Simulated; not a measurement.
Input file for the program:

Input:
```yaml
crystal:
  lattice:
    - [3.5078194666, 0.0, 0.0]
    - [-1.7539097333, 3.0378607699, 0.0]
    - [0.0, 0.0, 5.7116]
  atoms:
    - { symbol: Ga, position: [0.0, 0.0, 0.49908] }
    - { symbol: Ga, position: [0.6666666667, 0.3333333333, 0.99908] }
    - { symbol: P, position: [0.0, 0.0, 0.87592] }
    - { symbol: N, position: [0.6666666667, 0.3333333333, 0.37592] }
kpoints:
  mp_grid: { grid: [8, 8, 4] }
basis: { xc_grid: 2 }
hamiltonian:
  xc: pbesol
  pseudopotentials: { kind: paw }
scf:
  occupations: { method: gaussian, width: 0.05 }
relax:
  f_tol: 0.02
  max_steps: 150
  cell: {}
output: { eigenvalues: true }
```

Output (shortened):

```
Pseudopotential: Ga, paw, valence charge 13
Pseudopotential: P, paw, valence charge 5
Pseudopotential: N, paw, valence charge 5
Functional definition: PBEsol
Crystal: 4 atoms, lattice volume = 60.864 Å³
Basis set: ecut = 420 eV, 1165 PW (Γ), exchange–correlation on 48×48×80 points (8 copies of the dense FFT grid, shifted against one another)
Bands: 22, of which v1, the nominal top of the filled ones, is band 18 counted from 1 (17 counted from 0)
Symmetry: 6 space group operations
Space group: P3m1 (ITA 156), of the structure as read, at distance tolerance 3.9e-5 Å
k-points: 35 of 256 (time reversal used)
SCF 1 converged in 8 iterations: F = -8604.970469 eV  dr2 = 6.86e-8
relax step   1: F+E_penalty+E_count = -8604.97046903 eV  Δ(F+E_penalty+E_count) = +0.000e0 eV  max|allowed force component| = 3.882e0 eV/Å  Δτ_max = 0.0000 Å  P = +7.222 GPa  Ω = 60.864 Å³  (8 SCF iters, dr2 threshold 1.00e-7 eV, accepted)
Crystal: 4 atoms, lattice volume = 61.521 Å³
Basis set: ecut = 420 eV, 1177 PW (Γ), exchange–correlation on 48×48×80 points (8 copies of the dense FFT grid, shifted against one another)
SCF 2 converged in 8 iterations: F = -8605.706383 eV  dr2 = 2.05e-7
relax step   2: F+E_penalty+E_count = -8605.70638343 eV  Δ(F+E_penalty+E_count) = -7.359e-1 eV  max|allowed force component| = 1.034e0 eV/Å  Δτ_max = 0.1841 Å  P = +1.457 GPa  Ω = 61.521 Å³  energy of the carried Pulay correction = -8.444e-4 eV  (8 SCF iters, …
Crystal: 4 atoms, lattice volume = 61.876 Å³
Basis set: ecut = 420 eV, 1189 PW (Γ), exchange–correlation on 48×48×80 points (8 copies of the dense FFT grid, shifted against one another)
SCF 3 converged in 7 iterations: F = -8605.806103 eV  dr2 = 1.96e-7
relax step   3: F+E_penalty+E_count = -8605.80610293 eV  Δ(F+E_penalty+E_count) = -9.972e-2 eV  max|allowed force component| = 2.693e-1 eV/Å  Δτ_max = 0.0829 Å  P = +0.030 GPa  Ω = 61.876 Å³  energy of the carried Pulay correction = -1.297e-3 eV  (7 SCF …
Crystal: 4 atoms, lattice volume = 62.188 Å³
Basis set: ecut = 420 eV, 1201 PW (Γ), exchange–correlation on 48×48×80 points (8 copies of the dense FFT grid, shifted against one another)
SCF 4 converged in 5 iterations: F = -8605.809006 eV  dr2 = 3.28e-7
relax step   4: F+E_penalty+E_count = -8605.80900600 eV  Δ(F+E_penalty+E_count) = -2.903e-3 eV  max|allowed force component| = 5.806e-2 eV/Å  Δτ_max = 0.0185 Å  P = -0.166 GPa  Ω = 62.188 Å³  energy of the carried Pulay correction = -1.694e-3 eV  (5 SCF …
Crystal: 4 atoms, lattice volume = 62.064 Å³
SCF 5 converged in 5 iterations: F = -8605.809421 eV  dr2 = 2.11e-8
relax step   5: F+E_penalty+E_count = -8605.80942067 eV  Δ(F+E_penalty+E_count) = -4.147e-4 eV  max|allowed force component| = 5.312e-3 eV/Å  Δτ_max = 0.0034 Å  P = -0.001 GPa  Ω = 62.064 Å³  energy of the carried Pulay correction = -1.536e-3 eV  (5 SCF …
Crystal: 4 atoms, lattice volume = 62.064 Å³
SCF 6 converged in 7 iterations: F = -8605.811390 eV  dr2 = 8.09e-12
relax step   6: F+E_penalty+E_count = -8605.81139000 eV  Δ(F+E_penalty+E_count) = -1.969e-3 eV  max|allowed force component| = 5.433e-3 eV/Å  Δτ_max = 0.0000 Å  P = +0.048 GPa  Ω = 62.064 Å³  stress off target by 1.13e-1 GPa  SCF on the basis re-selected at …
Crystal: 4 atoms, lattice volume = 62.090 Å³
SCF 7 converged in 4 iterations: F = -8605.811366 eV  dr2 = 1.78e-8
relax step   7: F+E_penalty+E_count = -8605.81136615 eV  Δ(F+E_penalty+E_count) = +2.385e-5 eV  max|allowed force component| = 1.395e-3 eV/Å  Δτ_max = 0.0006 Å  P = -0.010 GPa  Ω = 62.090 Å³  energy of the carried Pulay correction = -3.543e-5 eV  (4 SCF …
Crystal: 4 atoms, lattice volume = 62.090 Å³
SCF 8 converged in 6 iterations: F = -8605.811434 eV  dr2 = 4.33e-12
relax step   8: F+E_penalty+E_count = -8605.81143378 eV  Δ(F+E_penalty+E_count) = -6.763e-5 eV  max|allowed force component| = 1.355e-3 eV/Å  Δτ_max = 0.0000 Å  P = -0.010 GPa  Ω = 62.090 Å³  stress off target by 1.72e-2 GPa  SCF on the basis re-selected at …
SCF converged after 6 iterations
Free energy (F): -8605.811434 eV
Harris-Foulkes:  -8605.811434 eV  (|F-HF|=0.00e0)
Internal energy: -8605.811072 eV  (E = F + TS)
E sigma→0 (E₀):  -8605.811253 eV
Entropy (-TS):   -0.000361 eV (-0.090 meV/atom)
Fermi energy:    9.141818 eV
--- Per-component energies (eV) ---
  E_band       = -77.827963
  E_kinetic    = 431.121148
  E_local      = -4301.223596  (includes V_loc(G=0)·N_el)
  E_nonlocal   = 935.585679
  E_hartree    = 1982.094259
  E_xc         = -257.257870
  E_vxc        = -252.658607  (∫ρ·V_xc dr)
  E_paw        = -4578.797627  (= ΣΔE_a)
  E_vpaw       = -854.840938  (= ΣTr[D̂ρ^β])
  E_aug_tail   = -0.000148  (compensation charges beyond the density's cutoff)
  E_ewald      = -2819.133068
  E_core_change = 1.800151  (= ΣΔE_core)
  E_smearing   = -0.000361  (= −TS)
  E_closure    =  0.000000  (closes the sum)
  Σ components = -8605.811434   (vs F -8605.811434, Δ=0.00e0)
--- Forces (eV/Å), atoms counted from 1 ---
  atom   1  Ga     0.00000000     0.00000000    -0.00120021
  atom   2  Ga     0.00000000     0.00000000     0.00095951
  atom   3  P      0.00000000     0.00000000     0.00135500
  atom   4  N      0.00000000     0.00000000    -0.00111329
  max |Σ_I F_I| component: 1.01e-6 eV/Å
--- Stress (GPa, compression-positive) ---
       -0.006500       0.000000       0.000000
        0.000000      -0.006500       0.000000
        0.000000       0.000000      -0.017232
  P = ⅓ Tr σ = -0.0101 GPa (-0.101 kbar)
--- Band table (eV; the first three rows and the last of 35) ---
  k-point 0: bands = ["-7.2950", "-6.2867", "-6.2867", "-6.2439", "-6.1878", "-6.1878", "-5.8245", "-5.8245", "-5.6697", "-5.6697", "-5.6316", "-3.1127", "1.1480", "6.3320", "6.3320", "7.5857", "7.9716", "9.3042", "9.3042", "12.9475", "14.0178", "14.0178"]
  k-point 1: bands = ["-7.2777", "-6.2867", "-6.2867", "-6.2148", "-6.1882", "-6.1882", "-5.8240", "-5.8240", "-5.6700", "-5.6700", "-5.5636", "-3.5086", "1.9954", "5.9376", "6.3652", "6.3652", "9.1688", "9.2344", "9.2344", "13.1052", "13.5687", "14.1237"]
  k-point 2: bands = ["-7.2608", "-6.2867", "-6.2867", "-6.1886", "-6.1886", "-6.1872", "-5.8234", "-5.8234", "-5.6703", "-5.6703", "-5.4640", "-3.8818", "3.5716", "4.1504", "6.4000", "6.4000", "9.1637", "9.1637", "9.8160", "12.4411", "13.7408", "14.3004"]
  k-point 34: bands = ["-7.1325", "-6.3102", "-6.2550", "-6.2144", "-6.1588", "-5.9606", "-5.8540", "-5.7734", "-5.7126", "-5.6843", "-4.3724", "-0.9650", "1.4579", "1.8897", "3.8188", "4.7825", "5.9158", "6.9001", "11.1929", "12.0192", "12.8303", "13.8180"]
--- Relaxed structure (6 steps of the walk, 6 accepted, 2 SCFs on fresh bases) ---
  F+E_penalty+E_count = -8605.81143378 eV   max|allowed force component| = 1.355e-3 eV/Å   (the final SCF, on the basis selected at the relaxed cell)
  cell:  # Å, volume = 62.0898 Å³
    - [3.500449377956236, -5.454961376037546e-19, -5.798692021880075e-18]
    - [-1.750224688978118, 3.031478085971536, 2.899346010940036e-18]
    - [-9.441708636341923e-18, 0.0, 5.851165358457176]
  atoms:
    - { symbol: Ga, position: [-3.301141994809663e-17, 0.0, 0.4659220630186851] }
    - { symbol: Ga, position: [0.6666666666666666, 0.3333333333333333, 1.0403187265378249] }
    - { symbol: P, position: [-3.6226633131211806e-17, 0.0, 0.8694411063304953] }
    - { symbol: N, position: [0.6666666666666666, 0.3333333333333333, 0.3743181041129941] }
```

Cost: roughly 40 core-seconds on shared cores.

The start of the workflow was typed in or built on a structure type; neither database checked (COD, Materials Project) lists it. Its standing as an ambient phase is unchecked. The cell was relaxed with PBEsol under the symmetry of its start; whether a distortion lowers the energy is not shown. Spin–orbit coupling is left out wherever it is not named.

Potentials: the later of the program's two PAW sets.

The program is a plane-wave DFT code.
